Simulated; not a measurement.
AlIr (rock salt, Fm-3m) at seven volumes, PBEsol (plane waves, PAW), scaled uniformly. One row is withheld.

```json
[
 {"V (Å³/atom)": "14.211", "P (GPa)": "19.44"},
 {"V (Å³/atom)": "14.680", "P (GPa)": "11.88"},
 {"V (Å³/atom)": "15.148", "P (GPa)": "5.46"},
 {"V (Å³/atom)": "15.617", "P (GPa)": "0.00"},
 {"V (Å³/atom)": "16.085", "P (GPa)": "?"},
 {"V (Å³/atom)": "16.554", "P (GPa)": "-8.60"},
 {"V (Å³/atom)": "17.022", "P (GPa)": "-11.96"}
]
```

Task: Fit the shown pressures and predict the withheld one.

Result: Third-order Birch–Murnaghan: P = (3/2)B₀(x^(7/2) − x^(5/2))[1 + (3/4)(B′ − 4)(x − 1)] with x = (V₀/V)^(2/3). Least squares on the six rows gives V₀ = 15.617 Å³/atom, B₀ = 167.6 GPa, B′ = 4.37. At V = 16.085, x = 0.9805 and P = -4.64 GPa. The run itself gave -4.65 GPa.

The start of the workflow was typed in or built on a structure type; neither database checked (COD, Materials Project) lists it. Its standing as an ambient phase is unchecked. The cell was relaxed with PBEsol under the symmetry of its start. At this level the phase is mechanically unstable. The run is not spin-polarised. Scalar-relativistic: spin–orbit coupling is off unless named, which matters more the heavier the elements.

Potentials: the earlier of the program's two PAW sets. The files were generated under PBE; for other functionals the program regenerates the frozen cores, and for LDA and PBEsol the local potential too.
